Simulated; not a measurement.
ZrIr₃:
```yaml
crystal:
  lattice:
    - [3.95542, 0.00000, 0.00000]
    - [0.00000, 3.95542, 0.00000]
    - [0.00000, 0.00000, 3.95542]
  atoms:
    - { symbol: Zr, position: [0.00000, 0.00000, 0.00000] }
    - { symbol: Ir, position: [0.50000, 0.50000, 0.00000] }
    - { symbol: Ir, position: [0.00000, 0.50000, 0.50000] }
    - { symbol: Ir, position: [0.50000, 0.00000, 0.50000] }
```

Relaxed with r²SCAN. Special points in fractions of this cell's reciprocal vectors: Γ (0.000, 0.000, 0.000); X (0.000, 0.500, 0.000); M (0.500, 0.500, 0.000); R (0.500, 0.500, 0.500).

Q: List the band energies nearest the Fermi level at these points for DFT-r²SCAN with PAW potentials.

A: In eV from the Fermi level; about four levels below and three above (degenerate sets whole), none deeper than 8.9 eV; points with the same levels are listed once.

```json
[
 {"k": "Γ", "below": "-2.33 -2.33 -2.33 -0.06 -0.06", "above": "1.36 2.01 2.01 2.01"},
 {"k": "X", "below": "-1.73 -1.25 -1.10 -1.10", "above": "0.30 1.84 1.84"},
 {"k": "M", "below": "-1.66 -1.66 -1.55 -0.87 -0.59", "above": "2.69 2.69 3.20"},
 {"k": "R", "below": "-2.43 -2.43 -2.43 -1.77 -1.77 -0.03", "above": "1.14 1.14 1.14"}
]
```

Space group Pm-3m (Cu3Au type). The workflow started from a Materials Project entry (that database holds measured and hypothetical structures alike); the Crystallography Open Database files this formula in space group No. 221, but the cells were not matched. Whether it is the stable phase at ambient conditions was not checked. The cell was relaxed with r²SCAN under the symmetry of its start; its stability against distortions is not shown here. No spin polarisation was allowed. Scalar-relativistic: spin–orbit coupling is off unless named, which matters more the heavier the elements.

Potentials: the later of the program's two PAW sets.
